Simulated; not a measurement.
**Li started midway between two neighbours in zincblende ZnS, 65 atoms, charge +1**

These are results of an electronic-structure code, DFT, PBEsol, PAW, plane waves, not measurements.

Command:

```sh
dft run in.yaml --threads 4 --pin off --max-ram 42750MiB --runs-dir r --events-out ev --progress --plain --backend cuda --devices 0, --max-vram 37GiB
```

The input less its lattice and atoms:

```yaml
crystal:
  symmetry: { detect: false }
kpoints:
  mp_grid: { grid: [1, 1, 1], shift: [0.25, 0.25, 0.25] }
hamiltonian:
  xc: pbesol
total_charge: 1
scf:
  occupations: { method: fermi_dirac, width: 0.01 }
relax:
  f_tol: 0.03
  max_steps: 80
  escape_saddle: false
  adjacent_minimum: "off"
output:
  forces: true
  eigenvalues: true
  populations: true
  charged_corrections: { epsilon: 8.3 }
```

Start:

```
Zn S Li
1.0
    10.71254    0.00000    0.00000
     0.00000   10.71254    0.00000
     0.00000    0.00000   10.71254
Zn S Li
32 32 1
Cartesian
  0.0247 10.6865 0.0226
  10.7073 0.0174 5.3382
  0.0055 5.3711 0.0289
  0.0087 5.3682 5.3362
  5.3764 0.0258 0.0036
  5.3800 10.6946 5.3811
  5.3305 5.3776 0.0030
  4.7590 4.7756 4.7438
  2.6638 2.6835 0.0297
  2.6823 2.6699 5.3776
  2.6649 8.0157 0.0318
  2.7058 8.0265 5.3398
  8.0128 2.6546 10.6714
  8.0211 2.6728 5.3710
  8.0031 8.0425 0.0141
  8.0455 8.0133 5.3937
  2.6841 0.0212 2.6602
  2.6911 10.6934 8.0578
  2.6767 5.3169 2.6775
  2.6653 5.3788 8.0409
  8.0324 0.0381 2.6584
  8.0573 10.7085 8.0671
  8.0344 5.3664 2.6786
  8.0653 5.3642 8.0458
  10.7083 2.6658 2.7034
  10.7111 2.6555 8.0390
  0.0091 8.0107 2.6765
  10.7104 8.0570 8.0589
  5.3578 2.6613 2.6526
  5.3634 2.7087 8.0603
  5.3349 8.0398 2.6708
  5.3213 8.0360 8.0352
  1.3410 1.3701 1.3426
  1.3494 1.3490 6.6536
  1.3212 6.6920 1.3651
  1.3863 6.7202 6.6741
  6.6988 1.3648 1.3570
  6.6913 1.3720 6.6975
  6.7118 6.7201 1.3425
  7.2961 7.2713 7.2972
  4.0317 4.0402 1.3658
  3.9840 4.0421 6.7114
  3.9954 9.3490 1.3380
  4.0099 9.3883 6.6877
  9.3945 4.0232 1.3643
  9.3949 4.0186 6.6954
  9.3649 9.4035 1.3338
  9.4103 9.3884 6.7167
  4.0541 1.3163 4.0242
  4.0302 1.3178 9.3578
  3.9872 6.7010 4.0098
  4.0321 6.6648 9.3743
  9.3770 1.3211 4.0386
  9.3619 1.3336 9.3739
  9.3825 6.7168 4.0545
  9.3976 6.6694 9.3717
  1.3651 4.0189 4.0153
  1.3659 3.9834 9.3783
  1.3242 9.3711 4.0253
  1.3510 9.3909 9.3784
  6.7057 4.0153 4.0122
  6.7048 4.0524 9.4087
  6.7096 9.3739 4.0686
  6.6814 9.3662 9.3499
  6.0420 6.0028 6.0559
```

Steps:

```tsv
step	energy less the first (eV)	largest force component (eV/Å)
start	0.000	1.038
1	-0.841	0.530
2	-1.192	0.293
3	-1.322	0.173
4	-1.384	0.139
5	-1.394	0.063
6	-1.396	0.111
7	-1.398	0.008
8	-1.398	0.008
```

A structure on the way, about -1.38 eV from the start:

```xyz
65
Lattice="10.7125 0.0000 0.0000 0.0000 10.7125 0.0000 0.0000 0.0000 10.7125" Properties=species:S:1:pos:R:3 pbc="T T T"
Zn    0.0225    0.0253    0.0255
Zn    0.0315    0.0266    5.3744
Zn    0.0318    5.3663    0.0320
Zn    0.0059    5.3785    5.3848
Zn    5.3701    0.0240    0.0351
Zn    5.3798    0.0054    5.3845
Zn    5.3816    5.3786    0.0104
Zn    4.3177    4.3154    4.3210
Zn    2.6943    2.6872    0.0187
Zn    2.5924    2.5915    5.4393
Zn    2.7272    8.0708    0.0000
Zn    2.6819    8.0384    5.4069
Zn    8.0744    2.7293    0.0052
Zn    8.0420    2.6769    5.4037
Zn    8.0742    8.0699    0.0237
Zn    8.1159    8.1166    5.4023
Zn    2.6873    0.0102    2.6913
Zn    2.7248    0.0031    8.0736
Zn    2.5953    5.4496    2.5991
Zn    2.6808    5.4001    8.0432
Zn    8.0706    0.0004    2.7311
Zn    8.0692    0.0209    8.0732
Zn    8.0404    5.4021    2.6841
Zn    8.1120    5.4012    8.1161
Zn    0.0163    2.6876    2.6923
Zn    0.0004    2.7279    8.0763
Zn   10.7106    8.0735    2.7302
Zn    0.0246    8.0679    8.0739
Zn    5.4405    2.5910    2.5958
Zn    5.4018    2.6768    8.0451
Zn    5.4050    8.0370    2.6845
Zn    5.3988    8.1126    8.1155
S     1.3623    1.3606    1.3642
S     1.3166    1.3195    6.7829
S     1.3178    6.7815    1.3212
S     1.3382    6.7099    6.7147
S     6.7806    1.3186    1.3194
S     6.7120    1.3364    6.7154
S     6.7129    6.7100    1.3399
S     6.9124    6.9162    6.9155
S     4.0341    4.0353    1.3944
S     4.0383    4.0337    6.6649
S     4.0420    9.3869    1.3803
S     4.0425    9.3759    6.7125
S     9.3920    4.0417    1.3810
S     9.3724    4.0431    6.7114
S     9.4013    9.4028    1.3737
S     9.4444    9.4424    6.7410
S     4.0331    1.3854    4.0360
S     4.0444    1.3724    9.3958
S     4.0469    6.6586    4.0496
S     4.0445    6.7067    9.3764
S     9.3929    1.3734    4.0461
S     9.4019    1.3689    9.4049
S     9.3737    6.7077    4.0483
S     9.4446    6.7349    9.4474
S     1.3887    4.0351    4.0365
S     1.3792    4.0407    9.3953
S     1.3770    9.3875    4.0475
S     1.3692    9.4024    9.4044
S     6.6615    4.0350    4.0419
S     6.7078    4.0443    9.3766
S     6.7087    9.3744    4.0473
S     6.7367    9.4400    9.4460
Li    5.6779    5.6520    5.6720
```

End:

```
Zn S Li
1.0
    10.71254    0.00000    0.00000
     0.00000   10.71254    0.00000
     0.00000    0.00000   10.71254
Zn S Li
32 32 1
Cartesian
  0.0240 0.0228 0.0268
  0.0263 0.0244 5.3676
  0.0264 5.3627 0.0289
  0.0059 5.3837 5.3886
  5.3646 0.0243 0.0293
  5.3857 0.0039 5.3884
  5.3860 5.3836 0.0087
  4.2998 4.2987 4.3029
  2.6894 2.6874 0.0193
  2.5989 2.5966 5.4585
  2.7234 8.0727 0.0083
  2.6872 8.0382 5.4068
  8.0746 2.7217 0.0090
  8.0397 2.6855 5.4064
  8.0734 8.0715 0.0258
  8.1079 8.1061 5.4038
  2.6891 0.0141 2.6919
  2.7232 0.0044 8.0773
  2.5993 5.4556 2.6018
  2.6874 5.4017 8.0424
  8.0745 0.0042 2.7262
  8.0729 0.0213 8.0758
  8.0394 5.4019 2.6902
  8.1075 5.3999 8.1105
  0.0167 2.6876 2.6919
  0.0057 2.7215 8.0773
  0.0056 8.0729 2.7259
  0.0234 8.0711 8.0760
  5.4558 2.5968 2.6017
  5.4036 2.6853 8.0422
  5.4039 8.0376 2.6902
  5.4015 8.1058 8.1106
  1.3621 1.3601 1.3648
  1.3223 1.3206 6.7721
  1.3223 6.7674 1.3249
  1.3390 6.7142 6.7189
  6.7691 1.3204 1.3249
  6.7162 1.3371 6.7189
  6.7161 6.7143 1.3418
  6.9067 6.9052 6.9094
  4.0369 4.0352 1.3886
  4.0363 4.0344 6.6683
  4.0449 9.3891 1.3802
  4.0405 9.3816 6.7164
  9.3912 4.0431 1.3800
  9.3831 4.0385 6.7161
  9.4031 9.4015 1.3736
  9.4380 9.4360 6.7332
  4.0368 1.3835 4.0397
  4.0448 1.3757 9.3940
  4.0368 6.6639 4.0397
  4.0404 6.7115 9.3862
  9.3913 1.3758 4.0475
  9.4029 1.3690 9.4058
  9.3834 6.7113 4.0429
  9.4379 6.7287 9.4409
  1.3860 4.0354 4.0397
  1.3772 4.0428 9.3940
  1.3772 9.3893 4.0475
  1.3708 9.4013 9.4060
  6.6654 4.0343 4.0389
  6.7134 4.0383 9.3859
  6.7133 9.3816 4.0428
  6.7304 9.4364 9.4411
  5.6590 5.6535 5.6614
```

Self-consistency was reached.

Time: 20 s of wall time on one NVIDIA H100 with 4 processor threads, on a host shared with other runs; peak host memory 1.5 GiB.

**Question.** How much energy did the relaxation gain, and which atom moved most?

**Answer.** 1.40 eV in 8 steps, from a start with small random displacements (neighbours that lie too close to an added atom are first pushed off); atom 8 (Zn) moved 0.80 Å, the median atom 0.06 Å (drift of the whole cell removed).

The one k point has no symmetry partners, which can distort the end along one axis.
